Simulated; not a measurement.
With the unnamed program at the PBE level (PAW), AlN in the hexagonal phase (P6_3mc; Pearson symbol hP12) relaxes to a = 3.118 Å, c = 15.199 Å. Al on 2a has 4 nearest neighbours from 1.90 Å (tetrahedral); Al on 2b has 4 nearest neighbours from 1.90 Å (tetrahedral); Al on 2b has 4 nearest neighbours from 1.91 Å (tetrahedral); N on 2a has 4 nearest neighbours from 1.90 Å (tetrahedral). Its formation energy from the elements is -1346 meV/atom, with no fitted shifts.

The Kohn–Sham gap is 3.80 eV (indirect). The valence maximum lies at Γ and the conduction minimum at M (3 equivalent valleys). HSE06 on the same cell gives 5.04 eV. Electrons at the band edge weigh 0.38, 0.54, 0.99 mₑ (principal values). The hole mass is 0.24, 4.6, 4.6 mₑ (principal values).

An equation-of-state fit gives a bulk modulus of 193 GPa. The relaxed-ion elastic constants in GPa are C11 = 368, C12 = 135, C13 = 80.6, C33 = 408, C44 = 105. The elastic constants imply a Debye temperature near 921 K. Perturbation theory gives ε∞ = 4.58 (xx = yy), 4.68 (zz). Letting the ions move raises it to ε0 = 8.55 (xx = yy), 9.04 (zz). Born charges are Al +2.53 to +2.59, N -2.56 to -2.55 e. The phonon dispersion is stable (no imaginary branch). Without the LO–TO term the highest mode at Γ lies at 844 cm⁻¹. Bader charges are Al +2.42 to +2.43, N -2.43 to -2.42 e.

The cell is a constructed one: a structure type filled with these elements. Its sites differ from those of the usual phase in this space group: another stacking or structure type. The cell was relaxed with PBE under the symmetry of its start. The references are the lowest solids computed at this level, not always the standard phases (solids in place of the gases).

Potentials: the later of the program's two PAW sets.
